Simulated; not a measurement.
An input:

Input:
```yaml
crystal:
  lattice:
    - [-2.606619, 2.606619, 5.136847]
    - [2.606619, -2.606619, 5.136847]
    - [2.606619, 2.606619, -5.136847]
  atoms:
    - { symbol: Zn, position: [0.75, 0.25, 0.5] }
    - { symbol: Zn, position: [0.0, 0.0, 0.0] }
    - { symbol: Si, position: [0.25, 0.75, 0.5] }
    - { symbol: Si, position: [0.5, 0.5, 0.0] }
    - { symbol: P, position: [0.1324, 0.125, 0.5074] }
    - { symbol: P, position: [0.6176, 0.625, 0.4926] }
    - { symbol: P, position: [0.375, 0.8676, 0.9926] }
    - { symbol: P, position: [0.875, 0.3824, 0.0074] }
kpoints:
  mp_grid: { grid: [7, 7, 7] }
hamiltonian:
  xc: r2scan
  pseudopotentials: { kind: paw }
scf:
  occupations: { method: gaussian, width: 0.05 }
relax:
  f_tol: 0.02
  max_steps: 150
  cell: {}
output: { eigenvalues: true }
```

**Question.** How many symmetry operations and irreducible k-points will the run report?

**Answer.** 8 operations, 40 of 343 k-points.

**Question.** With a cutoff of 500 eV, how many plane waves at Γ?

**Answer.** 3539.

It took very roughly 2.9 core-minutes on shared server cores.

Space group I-42d (chalcopyrite). The cell was relaxed with r²SCAN under the symmetry of its start.

Potentials: the later of the program's two PAW sets.

The program is a plane-wave DFT code.
